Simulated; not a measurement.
# Field gradients of SnSe from run to run

Cell of run 1: a computed structure from the Materials Project (it need not be an observed phase), taken as it stands.

```cif
data_SnSe
_symmetry_space_group_name_H-M 'Pnma'
_symmetry_Int_Tables_number 62
_cell_length_a 11.6645
_cell_length_b 4.1263
_cell_length_c 4.7009
_cell_angle_alpha 90.000
_cell_angle_beta 90.000
_cell_angle_gamma 90.000
loop_
_atom_site_label
_atom_site_type_symbol
_atom_site_symmetry_multiplicity
_atom_site_Wyckoff_symbol
_atom_site_fract_x
_atom_site_fract_y
_atom_site_fract_z
Sn Sn 4 c 0.6188 0.7500 0.3766
Se Se 4 c 0.1486 0.2500 0.5092
```

One atom of each set is listed.

Relaxed positions (PBE, cell held):

Sn (0.6181, 0.7500, 0.3730)
Se (0.1457, 0.2500, 0.5227)

All runs are DFT with the program (plane waves and PAW, scalar-relativistic unless spin–orbit coupling is named, Γ-centred meshes, Fermi–Dirac smearing where given) in this cell.

Run 1: PBE, atoms as given; 420 eV, 3×8×7 k-points, smearing 0.01 eV.
Run 2: r2SCAN, atoms as given; 500 eV, 3×8×7 k-points, smearing 0.01 eV.
Run 3: PBE, atoms relaxed; 420 eV, 3×8×7 k-points, smearing 0.01 eV.
Run 4: r2SCAN, at the relaxed atoms; 500 eV, 3×8×7 k-points, smearing 0.01 eV.
Run 5: r2SCAN, atoms relaxed; 500 eV, 3×8×7 k-points, smearing 0.01 eV.

```tsv
run	Sn V_zz (η)	Se V_zz (η)
1	-10.70 (0.36)	-7.92 (0.06)
2	-11.90 (0.34)	-8.61 (0.05)
3	-9.84 (0.35)	-6.74 (0.17)
4	?	?
5	-11.82 (0.32)	-8.52 (0.03)
```

V_zz in 10²¹ V/m².

Problem. Estimate the row of run 4.

Solution. Sn: -11.04 (0.33); Se: -7.36 (0.14). It lies nearest to run 1, from whose tensors on these sites it differs by 1.13 at most (largest principal value of the difference, on Sn). Taken one at a time, the positions of the atoms (as given or relaxed) move the tensors on these sites by up to 1.55 (largest principal value of the change, on Se), the functional (r2SCAN with its higher cutoff) by 1.24 (Sn).

Without spin–orbit coupling (the program notes it for Sn) the gradients can shift by some per cent, and by up to a factor of two, as the program warns. With these PAW files V_zz is typically within 2 to 3 % of all-electron values, but misses above 10 % occur on Sn.

Cost: 5 timed runs behind this (inputs of 8 atoms) took 1.7 to 12 min of wall time each (median 3.7 min), on one thread of Arm Neoverse N1. Launch command: `dft run input.yaml --threads 1 --pin off --max-ram 3072MiB --backend cpu --events-out ev --progress --plain --runs-dir out`. The hosts were shared, and the program was a development build.
